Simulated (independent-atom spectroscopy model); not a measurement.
Dy₂In₃Sn₃: ion backscattering

Material: Dy₂In₃Sn₃, density 8.329 g/cm³ (from a DFT-relaxed cell). Simulated ion backscattering from a thin film (Rutherford cross sections with L'Ecuyer screening, mean atomic weights, no energy loss or resonances); ideal resolution, and atoms about as light as the ion give no peak.

Input settings:

```yaml
task: "rbs"
elements: ["Dy", "In", "Sn"]
counts: [2, 3, 3]
density: 8.329   # g/cm^3
ion: "He"
ion_energy: 1.0   # MeV
scattering_angle: 120   # deg
```

Conditions: 1 MeV ⁴He ions, scattering angle 120°.

| energy (keV) | assignment | relative intensity | kinematic factor | cross section (b/sr) |
| --- | --- | --- | --- | --- |
| 901 | In | 83.4 | 0.9007 | 21.7 |
| 904 | Sn | 86.8 | 0.9038 | 22.6 |
| 929 | Dy | 100.0 | 0.9288 | 39.0 |

Question: How do the shares of the listed intensity compare with the atomic fractions?

Answer: Dy: 37.0 % of the intensity, 25.0 % of the atoms; Sn: 32.1 % of the intensity, 37.5 % of the atoms; In: 30.9 % of the intensity, 37.5 % of the atoms. The Rutherford cross section grows roughly as Z².
